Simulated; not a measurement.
Relaxed Mg2Si (antifluorite type, space group Fm-3m):

```
Mg2Si
1.0
    0.00000     3.16298     3.16298
    3.16298     0.00000     3.16298
    3.16298     3.16298     0.00000
Si Mg
1 2
Cartesian
  0.00000   0.00000   0.00000
  1.58149   1.58149   1.58149
  4.74447   4.74447   4.74447
```

In each cell atom 2 (Mg, nearest neighbour Si at 2.739 Å; its periodic images, 4.5 Å or more away, move with it) moves by s·(0.707, 0.707, 0.000) (along Cartesian [110]), the rest being held.

All values below come from PBEsol (plane waves to 420 eV, PAW, scalar-relativistic). k mesh 7×7×7 (Γ-centred), Fermi-Dirac smearing 0.05 eV. The energy includes the smearing's −TS. As the smearing reaches across the gap at some points, energies and forces of such displacements shift with the k mesh and the smearing. F∥ is the force on the atom along that direction. Mg2Si was relaxed with its symmetry unable to fall. The zero of ΔE is the undisplaced structure.

### Question
Give the computed ΔE (meV/cell) and F∥ (eV/Å) at s (Å) = -0.440, -0.330, -0.110, 0.330, 0.440, 0.550.

### Answer
```json
[
 {"s (Å)": "-0.440", "ΔE (meV/cell)": "437", "F∥ (eV/Å)": "2.088"},
 {"s (Å)": "-0.330", "ΔE (meV/cell)": "240", "F∥ (eV/Å)": "1.499"},
 {"s (Å)": "-0.110", "ΔE (meV/cell)": "26", "F∥ (eV/Å)": "0.474"},
 {"s (Å)": "0.330", "ΔE (meV/cell)": "240", "F∥ (eV/Å)": "-1.499"},
 {"s (Å)": "0.440", "ΔE (meV/cell)": "437", "F∥ (eV/Å)": "-2.088"},
 {"s (Å)": "0.550", "ΔE (meV/cell)": "702", "F∥ (eV/Å)": "-2.753"}
]
```

(For displaced atoms, the force is minus the slope of the energy, and its curvature is a force constant, which sets phonon frequencies.)
